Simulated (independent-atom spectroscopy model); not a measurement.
Calculated for a thin film: kinematic factor at the mean atomic weight, Rutherford cross section in the laboratory frame with L'Ecuyer screening, area = atoms × cross section. Energy loss, isotope splitting and nuclear resonances are left out, resolution is ideal, and atoms about as light as the ion give no peak. Conditions: 2 MeV ⁷Li ions, scattering angle 170°.

Question: Which composition gives this spectrum?

```csv
energy (keV),relative intensity
140,0.29
1461,54.1
1606,100.0
```

In this model the signal per atom, relative to the largest, is 0.00574 for the peak at 140, 0.541 for the peak at 1461, 1.00 for the peak at 1606.

A. Y₂CI₂
B. Y₆C₂I₇
C. Y₄CI₅
D. YCI

Answer: A. Assignments: 140 C, 1461 Y, 1606 I. Intensity over signal per atom gives C 0.29/0.00574 ≈ 50, Y 54.1/0.541 ≈ 100, I 100.0/1.00 ≈ 100, in the ratio 1 : 2 : 2.
